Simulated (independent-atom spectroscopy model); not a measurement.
Calculated thin-foil intensities (RBEB ionisation, xraylib yields and rates) for an ideal detector. Only a fixed set of main lines is modelled (Kα, Kβ; from Sc Lℓ, Lη, Lα, Lβ1-4,6,15, Lγ1-3; from Gd Mα and Mβ, which are rough), and Siegbahn partners within 80 eV are merged at their weighted mean. Lines under 0.5 % are left out. Conditions: 80 keV beam, spectrum up to 40 keV.

Task: Every element of the compound shows at least one peak. Which elements are present, and in what ratio?

```
energy (keV)  relative intensity
       0.525               100.0
       1.909                49.4
       1.977                15.0
       2.905                 1.1
       3.286                29.6
       3.487                11.5
       3.559                 3.0
       3.690                58.5
       3.714                 3.3
       3.922                 1.3
       4.013                 7.4
       4.160                0.57
       7.822                 1.2
       8.904                24.8
      10.176                 1.4
      10.354                 9.8
      10.511                 1.7
      10.596                 4.5
      12.096                 1.9
      12.466                0.81
      24.002                 1.9
      24.210                 3.5
      27.263                0.98
```

In this model the signal per atom, relative to the largest, is 0.338 for the peak at 0.525, 1.00 for the peak at 1.909, 0.599 for the peak at 3.286, 0.593 for the peak at 3.690.

Result: Ca₂InOsO₆. Assignments: 0.525 O Kα1,2, 1.909 Os Mα1,2, 1.977 Os Mβ, 2.905 In Lℓ, 3.286 In Lα1,2, 3.487 In Lβ1, 3.559 In Lβ3,4, 3.690 Ca Kα1,2, 3.714 In Lβ2,15, 3.922 In Lγ1, 4.013 Ca Kβ1,3, 4.160 In Lγ2,3, 7.822 Os Lℓ, 8.904 Os Lα1,2, 10.176 Os Lβ4, 10.354 Os Lβ1, 10.511 Os Lβ3, 10.596 Os Lβ2,15, 12.096 Os Lγ1, 12.466 Os Lγ2,3, 24.002 In Kα2, 24.210 In Kα1, 27.263 In Kβ1,3. Intensity over signal per atom gives O 100.0/0.338 ≈ 300, Os 49.4/1.00 ≈ 49, In 29.6/0.599 ≈ 49, Ca 58.5/0.593 ≈ 99, in the ratio 6 : 1 : 1 : 2.
